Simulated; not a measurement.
MoSe2 (2H-MoS2 type, space group P6_3/mmc)

```
MoSe2
1.0
    3.30541     0.00000     0.00000
   -1.65270     2.86257     0.00000
    0.00000     0.00000    13.09573
Mo Se
2 4
Direct
  0.33333   0.66667   0.25000
  0.66667   0.33333   0.75000
  0.33333   0.66667   0.62344
  0.66667   0.33333   0.12344
  0.66667   0.33333   0.37656
  0.33333   0.66667   0.87656
```

Two coordinates are scanned: the volume, and the ratio of the stretch along z (the conventional c axis) to the stretch across it. Atoms keep their fractional coordinates.

Calculation: r2SCAN+rVV10 (plane waves to 500 eV, PAW, scalar-relativistic). k mesh 11×11×3 (Γ-centred), Fermi-Dirac smearing 0.05 eV. Compression counts positive. As the atoms are clamped, bonds stretch with the cell, which overstates energies and stresses. MoSe2 is run without spin polarisation. MoSe2 was relaxed with its symmetry unable to fall.

At one point of the scan the stress tensor (GPa) is:

```
    1.5      0.0      0.0
    0.0      1.5      0.0
    0.0      0.0     -4.6
```

Task: Which point is it?
A. V/V₀ = 0.960, (c/a)/(c/a)₀ = 1.020
B. V/V₀ = 1.020, (c/a)/(c/a)₀ = 1.000
C. V/V₀ = 1.040, (c/a)/(c/a)₀ = 1.040
D. V/V₀ = 1.000, (c/a)/(c/a)₀ = 1.040

Result: D, V/V₀ = 1.000, (c/a)/(c/a)₀ = 1.040

(Under strain, the slope of the energy per volume gives the stress and its curvature an elastic modulus.)
